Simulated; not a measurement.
SrTe (rock salt, Fm-3m) at seven volumes, PBEsol (plane waves, PAW), scaled uniformly. One row is withheld.

| V (Å³/atom) | P (GPa) |
|---|---|
| 32.807 | 4.11 |
| 33.888 | 2.52 |
| 34.970 | 1.16 |
| 36.051 | 0.00 |
| 37.133 | ? |
| 38.214 | -1.84 |
| 39.296 | -2.56 |

Problem. Fit the shown pressures and predict the withheld one.

Solution. P = (3/2)B₀(x^(7/2) − x^(5/2))[1 + (3/4)(B′ − 4)(x − 1)] with x = (V₀/V)^(2/3). Least squares on the six rows gives V₀ = 36.052 Å³/atom, B₀ = 35.7 GPa, B′ = 4.24. At V = 37.133, x = 0.9805 and P = -0.99 GPa. The run itself gave -0.99 GPa.

The cell was relaxed with PBEsol under the symmetry of its start. Scalar-relativistic: spin–orbit coupling is off unless named, which matters more the heavier the elements.

Potentials: the later of the program's two PAW sets.
